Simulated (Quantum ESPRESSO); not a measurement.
# Electric field gradients in LiHO (changed cell)

```
CELL_PARAMETERS angstrom
      4.53335     0.00000     0.00000
      0.00000     2.51020     2.53863
      0.00000    -2.51020     2.53863
ATOMIC_POSITIONS crystal
  Li 0.50000 0.44600 0.44600
  Li 0.50000 0.94600 0.94600
  H  0.09948 0.44680 0.94680
  H  0.90052 0.94680 0.44680
  O  0.31316 0.44606 0.94606
  O  0.68684 0.94606 0.44606
```
The cell was made here from a computed Materials Project entry: strained by +1 % along the third axis of the standard frame and by -0.5 % across it, atoms relaxed (PBE without dispersion, pw.x of a modified build of Quantum ESPRESSO, symmetry kept). The parent is LiHO in Aem2; whether this form has been observed was not checked. Stability against distortions was not tested.

Computed: field gradients by the PAW reconstruction of the field gradient on a scalar-relativistic PBE ground state (Quantum ESPRESSO, JTH datasets), 30 Ha, k-mesh 5×6×6 through Γ.

```json
[
 {"site": "Li (atoms 1, 2)", "site symmetry": "2", "Vzz (a.u.)": "under 0.02", "η_Q": "–", "∣C_Q∣ (MHz)": "under 0.19 (⁷Li)"},
 {"site": "H (atoms 3, 4)", "site symmetry": "m", "Vzz (a.u.)": "0.464", "η_Q": "0.00", "∣C_Q∣ (MHz)": "0.31 (²H)"},
 {"site": "O (atoms 5, 6)", "site symmetry": "m", "Vzz (a.u.)": "1.399", "η_Q": "0.01", "∣C_Q∣ (MHz)": "8.41 (¹⁷O)"}
]
```

Quadrupole moments taken as inputs (sizes, barn, from the tables of PySCF and pymatgen): ⁷Li 0.0401, ²H 0.00286, ¹⁷O 0.0256.

Principal values are ordered |Vxx| ≤ |Vyy| ≤ |Vzz|, η = (Vxx − Vyy)/Vzz, and C_Q = eQVzz/h is given by its size. Cores are frozen. Against all-electron runs on small test molecules, this scheme's |Vzz| missed by −3 to +1 % on H, −2 to +6 % on O. The structure is static (0 K, no zero-point motion).
